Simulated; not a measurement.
**Question.** BeTe (NiAs type, space group No. 194) is relaxed with the unnamed program at the PBEsol level (PAW). What lattice parameters of the conventional cell result?

**Answer.** a = 3.801 Å, c = 5.977 Å.

**Question.** Is it a metal or does it have a gap at this level?

**Answer.** No gap at this level.

Space group P6_3/mmc (NiAs type). This is a known high-pressure phase of the composition, computed here at zero pressure and temperature. The cell was relaxed with PBEsol under the symmetry of its start. At this level the phase is dynamically unstable (imaginary phonons). Spin–orbit coupling is left out wherever it is not named.

Potentials: the earlier of the program's two PAW sets. The files were generated under PBE; for other functionals the program regenerates the frozen cores, and for LDA and PBEsol the local potential too.
